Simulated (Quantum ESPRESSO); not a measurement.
```
CELL_PARAMETERS angstrom
      0.00000     3.33573     3.33573
      3.33573     0.00000     3.33573
      3.33573     3.33573     0.00000
ATOMIC_POSITIONS crystal
  Na 0.25000 0.25000 0.25000
  Na 0.75000 0.75000 0.75000
  Se 0.00000 0.00000 0.00000
```

The PBEsol cell relaxed from Materials Project entry mp-1266 was given an isotropic strain of -1.5 % on all lattice vectors, and the atoms were relaxed again.

What does PBEsol (pw.x of Quantum ESPRESSO, ONCV potentials, no spin-orbit coupling) give for the electronic structure near the Fermi level?

The PBEsol gap is direct, 2.12 eV at Γ. Spin-orbit splittings are left out.
